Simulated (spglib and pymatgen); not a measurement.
```
CELL_PARAMETERS angstrom
     -2.78791     2.78791     5.12299
      2.78791    -2.78791     5.12299
      2.78791     2.78791    -5.12299
ATOMIC_POSITIONS crystal
  Al 0.25000 0.75000 0.50000
  Al 0.50000 0.50000 0.00000
  Hg 0.00000 0.00000 0.00000
  S  0.14536 0.59746 0.01354
  S  0.40254 0.41608 0.54790
  S  0.58392 0.13182 0.98646
  S  0.86818 0.85464 0.45210
```

Problem. Compute the reciprocal basis b1, b2, b3 (a_i·b_j = 2π δ_ij).

Solution. rows in 1/Å:
```
0.0000  1.1269  0.6132
1.1269  0.0000  0.6132
1.1269  1.1269  0.0000
```

Zone volume 1.557 Å⁻³.

Problem. How many irreducible k-points remain of a Γ-centred 8×8×8 mesh, with time reversal?

Solution. 78 of 512.

The structure is the DFT-relaxed one (GGA, GGA+U or r2SCAN) of Materials Project entry mp-7906. (spglib and pymatgen; tolerance 0.01 Å.)
